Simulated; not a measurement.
C:
```cif
data_C8
_chemical_formula_sum 'C8'
_space_group_name_H-M_alt 'P 1'
_space_group_IT_number 1
_cell_length_a 5.12224
_cell_length_b 5.12224
_cell_length_c 3.59761
_cell_angle_alpha 78.793
_cell_angle_beta 101.207
_cell_angle_gamma 53.498
loop_
_space_group_symop_operation_xyz
  'x, y, z'
loop_
_atom_site_label
_atom_site_type_symbol
_atom_site_fract_x
_atom_site_fract_y
_atom_site_fract_z
_atom_site_occupancy
C1 C 0.78483 0.82388 0.44850 1
C2 C 0.21517 0.17612 0.55150 1
C3 C 0.82388 0.78483 0.05150 1
C4 C 0.17612 0.21517 0.94850 1
C5 C 0.09337 0.56924 0.87869 1
C6 C 0.90663 0.43076 0.12131 1
C7 C 0.56924 0.09337 0.62131 1
C8 C 0.43076 0.90663 0.37869 1
```

Relaxed with PBEsol.

**Question.** Which orbitals make up the states near the band edges in plane-wave PAW PBEsol?

**Answer.** Top 1 eV of the valence band: C 2p 78 %, C 2s 21 %. Bottom 1 eV of the conduction band: C 2p 88 %, C 2s 10 %. Projections are on Löwdin-orthogonalised atomic valence shells; empty p or d shells of many metals are not among them.

**Question.** Tabulate the density of states.

**Answer.** States/eV per cell of 8 atoms, in 0.25 eV bins, energy from the valence-band maximum.

```
E (eV)  total  C 2p  C 2s
------  -----  ----  ----
-7.85    1.89  1.49  0.38
-7.60    1.81  1.47  0.32
-7.35    1.43  1.16  0.26
-7.10    1.44  1.13  0.29
-6.85    2.95  2.17  0.75
-6.60    3.17  2.52  0.62
-6.35    3.12  2.56  0.53
-6.10    2.56  2.14  0.39
-5.85    2.62  2.23  0.37
-5.60    2.88  2.49  0.36
-5.35    2.69  2.33  0.34
-5.10    2.57  2.25  0.29
-4.85    1.95  1.74  0.19
-4.60    1.25  1.12  0.12
-4.35    1.94  1.73  0.20
-4.10    2.36  2.09  0.25
-3.85    2.45  2.16  0.27
-3.60    2.15  1.93  0.20
-3.35    2.28  2.05  0.21
-3.10    2.40  2.11  0.26
-2.85    2.07  1.84  0.21
-2.60    2.24  2.02  0.21
-2.35    1.99  1.80  0.18
-2.10    1.81  1.58  0.20
-1.85    2.49  2.10  0.36
-1.60    2.20  1.72  0.45
-1.35    1.56  1.22  0.32
-1.10    2.26  1.75  0.47
-0.85    2.54  1.99  0.52
-0.60    2.70  2.10  0.57
-0.35    0.98  0.74  0.23
-0.10    0.17  0.13  0.04
0.15     0.05  0.04  0.01
0.40     0.53  0.46  0.06
0.65     0.82  0.72  0.08
0.90     1.06  0.94  0.09
1.15     0.95  0.84  0.09
1.40     0.93  0.83  0.08
1.65     0.97  0.87  0.08
1.90     1.09  0.98  0.09
2.15     1.36  1.23  0.10
2.40     1.44  1.31  0.10
2.65     2.16  1.96  0.15
2.90     1.26  1.12  0.10
3.15     1.10  0.99  0.08
3.40     1.17  1.05  0.07
3.65     0.64  0.59  0.03
3.90     0.37  0.34  0.02
4.15     0.27  0.20  0.05
4.40     0.51  0.33  0.14
4.65     1.40  0.92  0.39
4.90     1.86  1.27  0.48
```

Space group C2/c. The start of the workflow was typed in or built on a structure type; neither database checked (COD, Materials Project) lists it. It is not the phase usual at ambient conditions (space group No. 194, 227). Symmetry was held in the PBEsol relaxation. At this level the phase is mechanically unstable. The volume moved by 100 % from the start of the relaxation.

Potentials: the earlier of the program's two PAW sets. The files were generated under PBE; for other functionals the program regenerates the frozen cores, and for LDA and PBEsol the local potential too.
